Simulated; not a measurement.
## AcS in the rocksalt structure

The computed numbers are results of PBE, scalar-relativistic (no spin polarisation) in a plane-wave PAW code at 600 eV, 10×10×10 k-mesh, Gaussian smearing of 0.05 eV; PAW files: the program's generated set soft_2.

```cif
data_structure
_symmetry_space_group_name_H-M 'Fm-3m'
_symmetry_Int_Tables_number 225
_cell_length_a 6.0910
_cell_length_b 6.0910
_cell_length_c 6.0910
_cell_angle_alpha 90.000
_cell_angle_beta 90.000
_cell_angle_gamma 90.000
_cell_volume 225.97
loop_
_atom_site_label
_atom_site_type_symbol
_atom_site_symmetry_multiplicity
_atom_site_Wyckoff_symbol
_atom_site_fract_x
_atom_site_fract_y
_atom_site_fract_z
_atom_site_occupancy
Ac1 Ac 4 b 0.50000 0.00000 0.00000 1
S1 S 4 a 0.00000 0.00000 0.00000 1
```

The structure was built from a prototype; whether the compound forms in it isn't claimed.

The cell above was scaled in volume, its shape and atoms being fixed by the lattice's symmetry. Energies are counted from the cell above.

The cell is relaxed to zero pressure at this level.

| V (Å³/atom) | ΔE (meV/atom) | P from the stress (GPa) |
| --- | --- | --- |
| 26.693 | 22.07 | 4.81 |
| 27.117 | 11.32 | 3.35 |
| 27.682 | 2.71 | 1.58 |
| 28.247 | 0.00 | 0.00 |
| 28.811 | 2.48 | -1.40 |
| 29.376 | 9.70 | -2.67 |
| 30.224 | 28.34 | -4.32 |
| 31.071 | 54.66 | -5.53 |

Question: Do the energies and the pressures agree? Compare −ΔE/ΔV between neighbouring points (1 meV/Å³ = 0.1602 GPa) with the mean of their pressures.

Answer: 
| interval (Å³/atom) | −ΔE/ΔV (GPa) | mean P (GPa) |
| --- | --- | --- |
| 26.69 to 27.12 | 4.1 | 4.1 |
| 27.12 to 27.68 | 2.4 | 2.5 |
| 27.68 to 28.25 | 0.8 | 0.8 |
| 28.25 to 28.81 | -0.7 | -0.7 |
| 28.81 to 29.38 | -2.0 | -2.0 |
| 29.38 to 30.22 | -3.5 | -3.5 |
| 30.22 to 31.07 | -5.0 | -4.9 |
They differ by 0.05 GPa at most.

Question: What do the two routes give for V0, B0 and B0′?

Answer: A third-order Birch–Murnaghan fit of the energies: V0 = 28.25 Å³/atom, B0 = 74 GPa, B0′ = 4.8. A polynomial of P in ln V, with B = −dP/d ln V at P = 0: V0 = 28.25 Å³/atom, B0 = 75 GPa, B0′ = 4.6.

B0·V0 = 74.5 GPa × 28.25 Å³ = 13.13 eV/atom sets the scale: near the minimum ΔE ≈ ½ B0 V0 x², with x = V/V0 − 1, and a pressure of 0.7 GPa squeezes the volume by about 1 %. At the ends of the curve: x = −5.5 % predicts 19.8 meV/atom and the run gives 22.1; x = +10.0 % predicts 65.7 meV/atom and the run gives 54.7. The curve is steeper than the parabola on the compressed side and flatter on the expanded side: the bulk modulus rises with pressure.

No spin–orbit coupling, a notable omission for heavy elements. The cell is a metal with an odd number of electrons, and spin polarisation wasn't tried.

Cost: 8 of the runs behind this (PBE single point; inputs of 2 atoms) took 2.8 to 16 s of wall time each (median 3.1 s), on 2 threads of Arm Neoverse V1. Launch command: `dft run input.yaml --threads 2 --pin off --max-ram 3072MiB --backend cpu --events-out ev --progress --plain --runs-dir out`. The hosts were shared with other jobs. The program was a development build.
